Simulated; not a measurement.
An input:

Input:
```yaml
crystal:
  lattice:
    - [-2.9812069259, 2.9812069259, 5.8853875411]
    - [2.9812069259, -2.9812069259, 5.8853875411]
    - [2.9812069259, 2.9812069259, -5.8853875411]
  atoms:
    - { symbol: Al, position: [0.25, 0.75, 0.5] }
    - { symbol: Al, position: [0.5, 0.5, 0.0] }
    - { symbol: Zn, position: [0.0, 0.0, 0.0] }
    - { symbol: Te, position: [0.6324015692, 0.1339881492, 0.034912481] }
    - { symbol: Te, position: [0.8660118508, 0.9009243317, 0.4984134199] }
    - { symbol: Te, position: [0.0990756683, 0.5974890882, 0.965087519] }
    - { symbol: Te, position: [0.4025109118, 0.3675984308, 0.5015865801] }
kpoints:
  mp_grid: { grid: [7, 7, 7] }
basis: { xc_grid: 2 }
hamiltonian:
  xc: pbesol
  pseudopotentials: { kind: paw }
scf:
  occupations: { method: gaussian, width: 0.01 }
relax:
  f_tol: 0.002
  max_steps: 60
  cell: { stress_tol: 0.008 }
output: { eigenvalues: true }
```

Task: How many symmetry operations and irreducible k-points will the run report?

Result: 4 operations, 52 of 343 k-points.

Task: With a cutoff of 420 eV, how many plane waves at Γ?

Result: 4079.

It took roughly 4 core-minutes on shared server cores.

Space group I-4. The first step of the workflow began from a Materials Project structure, measured or hypothetical; the Crystallography Open Database files this formula in space group No. 82, but the cells were not matched. Whether it is the stable phase at ambient conditions was not checked. The cell was relaxed with PBEsol under the symmetry of its start; whether a distortion lowers the energy is not shown. Scalar-relativistic: spin–orbit coupling is off unless named, which matters more the heavier the elements.

Potentials: the later of the program's two PAW sets.

The program is a plane-wave DFT code.
